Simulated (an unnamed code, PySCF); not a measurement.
## What different calculations give for CsF (SMILES [F][Cs])

**Molecular properties.** Dipole moment: 8.02 D (B3LYP/def2-TZVPD, PySCF) [1]. Dipole moment: 8.72 D (HF/def2-TZVPD, PySCF) [2]. Dipole moment: 7.70 D (PBE/def2-TZVPD, PySCF) [1]. Dipole moment: 8.20 D (PBE0/def2-TZVPD, PySCF) [2]. Dipole moment: 7.94 D (r2SCAN/def2-TZVPD, PySCF) [1]. Highest occupied level: -6.28 eV (B3LYP/def2-TZVPD, PySCF) [1]. Highest occupied level: -11.05 eV (HF/def2-TZVPD, PySCF) [2]. Highest occupied level: -4.88 eV (PBE/def2-TZVPD, PySCF) [1]. Highest occupied level: -6.48 eV (PBE0/def2-TZVPD, PySCF) [2]. Highest occupied level: -5.06 eV (r2SCAN/def2-TZVPD, PySCF) [1]. Mean static polarisability: 30.0 bohr³ (B3LYP/def2-TZVPD, PySCF) [1]. Mean static polarisability: 24.2 bohr³ (HF/def2-TZVPD, PySCF) [2]. Mean static polarisability: 33.4 bohr³ (PBE/def2-TZVPD, PySCF) [1]. Mean static polarisability: 29.3 bohr³ (PBE0/def2-TZVPD, PySCF) [2]. Mean static polarisability: 30.3 bohr³ (r2SCAN/def2-TZVPD, PySCF) [1]. Orbital gap: 5.18 eV (B3LYP/def2-TZVPD, PySCF) [1]. Orbital gap: 11.02 eV (HF/def2-TZVPD, PySCF) [2]. Orbital gap: 3.59 eV (PBE/def2-TZVPD, PySCF) [1]. Orbital gap: 5.62 eV (PBE0/def2-TZVPD, PySCF) [2]. Orbital gap: 4.44 eV (r2SCAN/def2-TZVPD, PySCF) [1]. Atomisation energy: 122.1 kcal/mol (CCSD(T)/CBS(def2-TZVPP,def2-QZVPP) + [CCSDT(Q) - CCSD(T)]/def2-QZVPP + [CCSDTQ - CCSDT(Q)]/def2-TZVPP, the unnamed code) [3].

[1] gas phase, geometry PBE0-D3(BJ)/def2-TZVPD. [2] gas phase, geometry B3LYP-D3(BJ)/def2-TZVPD. [3] electronic, to ground-state atoms. No spin-orbit coupling.

Read each number with its level of theory.
